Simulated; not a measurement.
Relaxed-ion elastic tensor of AlN (CsCl type, Pm-3m) in GPa (Voigt order), PBEsol in a plane-wave PAW code; density 3.90 g/cm³, 8.72 Å³ per atom.

```
  654  -21.9  -21.9    0.0    0.0    0.0
-21.9    654  -21.9    0.0    0.0    0.0
-21.9  -21.9    654    0.0    0.0    0.0
  0.0    0.0    0.0   -134    0.0    0.0
  0.0    0.0    0.0    0.0   -134    0.0
  0.0    0.0    0.0    0.0    0.0   -134
```

**Question.** Is the crystal mechanically stable?

**Answer.** No: the smallest eigenvalue of C is -134 GPa.

A made-up cell: these elements were put on the sites of a structure type; neither database checked (COD, Materials Project) lists it. It is not the phase usual at ambient conditions (space group No. 186, 216). Symmetry was held in the PBEsol relaxation. At this level the phase is dynamically unstable (imaginary phonons). As this level gives no gap, shear constants depend on the k-mesh and smearing (Fermi–Dirac, 0.1 eV here).

Potentials: the earlier of the program's two PAW sets. The files were generated under PBE; for other functionals the program regenerates the frozen cores, and for LDA and PBEsol the local potential too.
